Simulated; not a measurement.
Input:

Input:
```yaml
crystal:
  lattice:
    - [-1.8819580613, 1.8819580613, 6.729940755]
    - [1.8819580613, -1.8819580613, 6.729940755]
    - [1.8819580613, 1.8819580613, -6.729940755]
  atoms:
    - { symbol: Hf, position: [0.3305526991, 0.3305526991, 0.0] }
    - { symbol: Hf, position: [0.6694473009, 0.6694473009, 0.0] }
    - { symbol: Cu, position: [0.0, 0.5, 0.5] }
    - { symbol: Cu, position: [0.5, 0.0, 0.5] }
    - { symbol: Ge, position: [0.1269600737, 0.1269600737, 0.0] }
    - { symbol: Ge, position: [0.8730399263, 0.8730399263, 0.0] }
kpoints:
  mp_grid: { grid: [15, 15, 15] }
  band_path:
    path:
      - [[0.0, 0.0, 0.0], [0.0, 0.0, 0.5], [0.25, 0.25, 0.25], [0.0, 0.5, 0.0], [0.0, 0.0, 0.0], [0.5, 0.5, -0.5], [0.269549579, 0.730450421, -0.269549579]]  # Γ-X-P-N-Γ-M-S
      - [[-0.269549579, 0.269549579, 0.269549579], [0.0, 0.0, 0.0]]  # S_0-Γ
      - [[0.0, 0.0, 0.5], [-0.039099158, 0.039099158, 0.5]]  # X-R
      - [[0.5, 0.5, -0.039099158], [0.5, 0.5, -0.5]]  # G-M
    npoints: 12
hamiltonian:
  xc: r2scan
  pseudopotentials: { kind: paw }
scf:
  n_extra_bands: 12
  convergence: { dr2_threshold: 0.0000000001 }
  occupations: { method: gaussian, width: 0.05 }
checkpoint: { write: metal.run }
output:
  forces: true
  stress: true
  eigenvalues: true
  cutoff_correction: 700 eV
  dos:
    e_range: [-15.0, 12.0]
    de: 0.05
    nscf_kmesh: { grid: [23, 23, 23] }
    projected: { site_lists: { cell: [Cu, Ge, Hf] } }
```

Output (shortened):

```
basis.fft_grid_basis auto: the FFT boxes are laid along the combinations [[1, 0, 1], [0, 1, 1], [0, 0, 1]] of the cell's own vectors, 3.764, 3.764 and 7.237 Å …
Pseudopotential: Hf, paw, valence charge 26
Pseudopotential: Cu, paw, valence charge 19
Pseudopotential: Ge, paw, valence charge 14
Functional definition: r2SCAN
Crystal: 6 atoms, lattice volume = 95.344 Å³
Basis set: ecut = 500 eV, 2413 PW (Γ), FFT grids on a1+a3, a2+a3, a3, exchange–correlation on 120×120×216 points (64 copies of the dense FFT grid, shifted against one another)
Bands: 71, of which v1, the nominal top of the filled ones, is band 59 counted from 1 (58 counted from 0)
Symmetry: 16 space group operations
Space group: I4/mmm (ITA 139), of the structure as read, at distance tolerance 4.6e-5 Å
k-points: 288 of 3375
SCF iter   1: F=—  HF=-53337.727331 eV  |F-HF|=—  |Δ(HF+E_count)|=         —  Δρ=2.30e-2  dr2=2.98e-1  dr2_τ=6.46e-2  ethr=1.77e-3  ⟨swp⟩=4.4  Hψ=59194  notcnv=0  defer=326
preconditioner: auto → Kerker (q_TF=auto, 2.827 Å⁻¹)
SCF iter   2: F=—  HF=-53337.739865 eV  |F-HF|=—  |Δ(HF+E_count)|=   1.25e-2  Δρ=1.22e-2  dr2=9.64e-2  dr2_τ=3.97e-3  ethr=2.53e-4  ⟨swp⟩=2.9  Hψ=43157  notcnv=0  defer=1385
SCF iter   3: F=—  HF=-53337.712719 eV  |F-HF|=—  |Δ(HF+E_count)|=   2.71e-2  Δρ=6.53e-3  dr2=2.99e-2  dr2_τ=4.31e-4  ethr=8.17e-5  ⟨swp⟩=2.0  Hψ=38131  notcnv=0  defer=1385
SCF iter   4: F=—  HF=-53337.709193 eV  |F-HF|=—  |Δ(HF+E_count)|=   3.53e-3  Δρ=2.05e-3  dr2=4.58e-3  dr2_τ=2.44e-4  ethr=2.53e-5  ⟨swp⟩=1.8  Hψ=24610  notcnv=0  defer=1385
SCF iter   5: F=—  HF=-53337.708758 eV  |F-HF|=—  |Δ(HF+E_count)|=   4.35e-4  Δρ=1.28e-3  dr2=2.12e-3  dr2_τ=3.32e-5  ethr=3.88e-6  ⟨swp⟩=2.0  Hψ=28741  notcnv=0  defer=1385
SCF iter   6: F=—  HF=-53337.709154 eV  |F-HF|=—  |Δ(HF+E_count)|=   3.96e-4  Δρ=9.77e-4  dr2=1.12e-3  dr2_τ=7.53e-6  ethr=1.80e-6  ⟨swp⟩=2.0  Hψ=31258  notcnv=0  defer=1385
SCF iter   7: F=—  HF=-53337.708967 eV  |F-HF|=—  |Δ(HF+E_count)|=   1.87e-4  Δρ=1.69e-4  dr2=6.52e-5  dr2_τ=9.04e-7  ethr=9.49e-7  ⟨swp⟩=2.0  Hψ=31468  notcnv=0  defer=1385
SCF iter   8: F=—  HF=-53337.708973 eV  |F-HF|=—  |Δ(HF+E_count)|=   6.29e-6  Δρ=8.08e-5  dr2=9.35e-6  dr2_τ=2.48e-7  ethr=5.53e-8  ⟨swp⟩=2.0  Hψ=35182  notcnv=0  defer=1385
SCF iter  15: F=-53337.708973 eV  HF=-53337.708973 eV  |F-HF|=2.91e-11  |Δ(HF+E_count)|=  5.09e-11  Δρ=1.43e-7  dr2=1.83e-11  dr2_τ=3.93e-13  ethr=1.00e-12  ⟨swp⟩=4.0  Hψ=68431  notcnv=0
SCF 1 converged in 15 iterations: F = -53337.708973 eV  dr2 = 1.83e-11
NSCF: frozen V_eff on 112 k-points
NSCF: frozen V_eff on 936 k-points
WARN: pass on a band path, mesh or list of k-points …
SCF converged after 15 iterations
Free energy (F): -53337.708973 eV
Harris-Foulkes:  -53337.708973 eV  (|F-HF|=2.91e-11)
Internal energy: -53337.707348 eV  (E = F + TS)
E sigma→0 (E₀):  -53337.708161 eV
Entropy (-TS):   -0.001625 eV (-0.271 meV/atom)
Estimated correction to a cutoff of 700 eV: -0.006440 eV
Fermi energy:    17.940386 eV
--- Per-component energies (eV) ---
  E_band       = -846.272819
  E_kinetic    = 1671.765698
  E_local      = -22682.666579  (includes V_loc(G=0)·N_el)
  E_nonlocal   = -868.051776
  E_hartree    = 10369.281742
  E_xc         = -875.448849
  E_vxc        = -976.559387  (∫ρ·V_xc dr)
  E_paw        = -21325.616231  (= ΣΔE_a)
  E_vpaw       = 1215.777391  (= ΣTr[D̂ρ^β])
  E_aug_tail   = 0.000315  (compensation charges beyond the density's cutoff)
  E_vtau       = 54.898035  (kinetic-family band-sum trace: ∫τ·v_τ [+ j·A + Jᵃ·Aᵃ] dr)
  E_ewald      = -19624.840965
  E_core_change = -2.130704  (= ΣΔE_core)
  E_smearing   = -0.001625  (= −TS)
  E_closure    =  0.000000  (closes the sum)
  Σ components = -53337.708973   (vs F -53337.708973, Δ=0.00e0)
  [band-id]    e_kinetic+e_local+e_nonlocal+2·e_hartree+e_vxc+e_vpaw+e_augmentation_tail+e_vtau = -846.272819   (vs E_band -846.272819, Δ=-6.61e-8)
--- Forces (eV/Å), atoms counted from 1 ---
  atom   1  Hf     0.00000000     0.00000000    -0.00004506
  atom   2  Hf     0.00000000     0.00000000     0.00004506
  atom   3  Cu     0.00000000     0.00000000     0.00000000
  atom   4  Cu     0.00000000     0.00000000     0.00000000
  atom   5  Ge     0.00000000     0.00000000     0.00016325
  atom   6  Ge     0.00000000     0.00000000    -0.00016325
  max |Σ_I F_I| component: 8.67e-18 eV/Å
--- Stress (GPa, compression-positive) ---
       -0.003424       0.000000       0.000000
        0.000000      -0.003424       0.000000
        0.000000       0.000000       0.000338
  P = ⅓ Tr σ = -0.0022 GPa (-0.022 kbar)
--- Band table (eV; the first three rows and the last of 288) ---
  k-point 0: bands = ["-98.9339", "-98.9288", "-54.8012", "-54.7947", "-54.7717", "-54.7717", "-54.6767", "-54.6767", "-45.8584", "-45.8433", "-13.9614", "-13.9010", "-13.9010", "-13.8179", "-13.8044", "-13.8044", "-6.8039", "-6.7944", "-6.7907", "-6.7888", …
  k-point 1: bands = ["-98.9338", "-98.9289", "-54.8011", "-54.7949", "-54.7724", "-54.7707", "-54.6778", "-54.6761", "-45.8579", "-45.8434", "-13.9608", "-13.9081", "-13.9054", "-13.8126", "-13.8112", "-13.8070", "-6.8035", "-6.7937", "-6.7892", "-6.7878", …
  k-point 2: bands = ["-98.9335", "-98.9292", "-54.8007", "-54.7953", "-54.7742", "-54.7677", "-54.6808", "-54.6744", "-45.8565", "-45.8438", "-13.9605", "-13.9215", "-13.9177", "-13.8283", "-13.8144", "-13.8038", "-6.8026", "-6.7926", "-6.7862", "-6.7848", …
  k-point 287: bands = ["-98.9339", "-98.9289", "-54.8011", "-54.7948", "-54.7716", "-54.7716", "-54.6769", "-54.6768", "-45.8581", "-45.8434", "-13.9551", "-13.9084", "-13.8999", "-13.8212", "-13.8080", "-13.8054", "-6.8120", "-6.7894", "-6.7890", "-6.7853", …
```

Cost: roughly 13 core-minutes on shared cores.

The workflow started from a Materials Project entry (that database holds measured and hypothetical structures alike); the Crystallography Open Database copy checked does not list it. Whether it is the stable phase at ambient conditions was not checked. The r²SCAN relaxation kept the symmetry of its start; its stability against distortions is not shown here. No spin polarisation was allowed. Scalar-relativistic: spin–orbit coupling is off unless named, which matters more the heavier the elements.

Potentials: the later of the program's two PAW sets.

The program is a plane-wave DFT code.
